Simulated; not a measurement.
InPd (CsCl type), relaxed and computed with several functionals (plane waves, PAW). Much of their spread follows the volume that each gives.

| functional | V (Å³/atom) | highest Γ mode, no LO–TO term (cm⁻¹) |
|---|---|---|
| PBE | 18.06 | 131 |
| r²SCAN | 17.43 | 139 |
| LDA | 16.61 | 150 |
| PBEsol | 17.12 | ? |

Question: Fit a straight line to ln ω against ln V and predict the withheld value.

Answer: Least squares on the 3 shown rows: ln ω = -1.62 × ln V + (9.564), with a scatter well under 1 %. For PBEsol this gives 143. The run itself gave 145, slightly above the line and outside the small scatter of the three fitted rows: volume explains most of the spread, but not all of it.

All cells were relaxed under the symmetry of their starts (and spin orders); stability against distortions was not tested throughout. Rows with no word on spin ran without spin polarisation. Spin–orbit coupling is left out wherever it is not named.

Potentials: the later of the program's two PAW sets.

The program is a plane-wave DFT code.
